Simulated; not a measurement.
K₂NaFeF₆:
```
K2NaFeF6
1.0
    0.00000     4.14355     4.14355
    4.14355     0.00000     4.14355
    4.14355     4.14355     0.00000
K Na Fe F
2 1 1 6
Direct
  0.25000   0.25000   0.25000
  0.75000   0.75000   0.75000
  0.50000   0.50000   0.50000
  0.00000   0.00000   0.00000
  0.76669   0.76669   0.23331
  0.23331   0.23331   0.76669
  0.23331   0.76669   0.76669
  0.76669   0.23331   0.23331
  0.76669   0.23331   0.76669
  0.23331   0.76669   0.23331
```
The run started spin-polarised and ended ferromagnetic.

Relaxed with r²SCAN. Special points in fractions of this cell's reciprocal vectors: Γ (0.000, 0.000, 0.000); X (0.500, 0.000, 0.500); U (0.625, 0.250, 0.625); K (0.375, 0.375, 0.750); L (0.500, 0.500, 0.500); W (0.500, 0.250, 0.750).

**Question.** List the band energies nearest the valence-band maximum at these points for the unnamed program at the r²SCAN level (PAW).

**Answer.** In eV from the valence-band maximum; about four levels below and three above (degenerate sets whole), none deeper than 8.9 eV; points with the same levels are listed once.

```csv
k,below,above
Γ ↑,-1.75 -1.75 -1.75 0.00 0.00,6.22 9.15 9.15
X ↑,-1.78 -1.78 -1.76 -0.44 0.00,8.78 9.28 9.93
U ↑,-1.82 -1.81 -0.32 -0.04,9.11 9.22 9.57
L ↑,-1.94 -1.94 -1.91 -0.08 -0.08,8.32 8.61 10.28 10.28
W ↑,-1.88 -1.88 -1.78 -0.31 -0.05,9.42 9.43 9.43
Γ ↓,-1.85 -1.85 -1.85 -1.53 -1.53 -1.53,2.79 2.79 2.79
X ↓,-2.01 -2.01 -1.99 -1.99 -1.55,2.79 2.90 2.90
U ↓,-1.98 -1.94 -1.88 -1.63,2.81 2.88 2.89
L ↓,-1.92 -1.92 -1.79 -1.79 -1.70,2.83 2.85 2.85
W ↓,-2.10 -2.01 -1.73 -1.73,2.84 2.84 2.90
```

Space group Fm-3m. The workflow started from a Materials Project entry (that database holds measured and hypothetical structures alike); the Crystallography Open Database copy checked does not list it. Whether it is the stable phase at ambient conditions was not checked. The r²SCAN relaxation kept the symmetry of its start; its stability against distortions is not shown here. Spin order of the final state: ferromagnetic, chosen from 3 collinear starts compared on coarse meshes (ties went to the first, and starts can fall back to one state), not a proven ground state. Other orbital occupations within this spin state were not tried. No Hubbard U is applied.

Potentials: the later of the program's two PAW sets.
